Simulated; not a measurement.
LiNbO₃:
Space group R-3c, hexagonal axes (No. 167); a = b = 5.1844 Å, c = 13.6885 Å, α = β = 90.00°, γ = 120.00°

```json
[
 {"atom": "Li", "site": "6a", "symmetry": "32", "x": "0.0000", "y": "0.0000", "z": "0.2500"},
 {"atom": "Nb", "site": "6b", "symmetry": "-3.", "x": "0.0000", "y": "0.0000", "z": "0.0000"},
 {"atom": "O", "site": "18e", "symmetry": ".2", "x": "0.3785", "y": "0.3785", "z": "0.2500"}
]
```
(The calculation used a cell of 10 atoms; values per cell refer to that cell.)

Relaxed at zero pressure with plane-wave PAW r²SCAN.

Q: The volume is lowered by 6 % and shape and atoms relax at that volume. What pressure results, and how do the axes share the change?

A: 11.5 GPa; a -2.0 %, b -2.0 %, c -2.1 %; the energy rises by 22 meV/atom.

Q: The gap sampled on the k-mesh is 2.98 eV before. And after?

A: 3.16 eV.

Q: Give the new structure.

A: 
Space group R-3c, hexagonal axes (No. 167); a = 5.0801 Å, b = 5.0801 Å, c = 13.4009 Å, α = 90.00°, β = 90.00°, γ = 120.00°

```csv
atom,site,symmetry,x,y,z
Li,6a,32,0.0000,0.0000,0.2500
Nb,6b,-3.,0.0000,0.0000,0.0000
O,18e,.2,0.3686,0.3686,0.2500
```

The phase is kept; no other phase was compared at this pressure.

The first step of the workflow began from a Materials Project structure, measured or hypothetical; the Crystallography Open Database files this formula in space group No. 167, but the cells were not matched. It is not the phase usual at ambient conditions (space group No. 161). Symmetry was held in the r²SCAN relaxation; its stability against distortions is not shown here. The run is not spin-polarised. Scalar-relativistic: spin–orbit coupling is off unless named, which matters more the heavier the elements.

Potentials: the later of the program's two PAW sets.
